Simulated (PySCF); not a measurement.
What different calculations give for F4Hf (SMILES [F][Hf]([F])([F])[F])

**Molecular properties.** Dipole moment: 0.00 D (HF/def2-TZVP, PySCF) [1]. Dipole moment: 0.00 D (PBE/def2-TZVP, PySCF) [2]. Dipole moment: 0.00 D (PBE0/def2-TZVP, PySCF) [2]. Highest occupied level: -17.57 eV (HF/def2-TZVP, PySCF) [1]. Highest occupied level: -10.09 eV (PBE/def2-TZVP, PySCF) [2]. Highest occupied level: -12.16 eV (PBE0/def2-TZVP, PySCF) [2]. Mean static polarisability: 24.5 bohr³ (HF/def2-TZVP, PySCF) [1]. Mean static polarisability: 33.4 bohr³ (PBE/def2-TZVP, PySCF) [2]. Mean static polarisability: 30.6 bohr³ (PBE0/def2-TZVP, PySCF) [2]. Orbital gap: 18.83 eV (HF/def2-TZVP, PySCF) [1]. Orbital gap: 8.43 eV (PBE/def2-TZVP, PySCF) [2]. Orbital gap: 11.20 eV (PBE0/def2-TZVP, PySCF) [2].

[1] gas phase, geometry PBE0-D3(BJ)/def2-SVP. [2] gas phase, geometry B3LYP-D3(BJ)/def2-SVP.

Levels differ between rows, so values are not all on one footing.
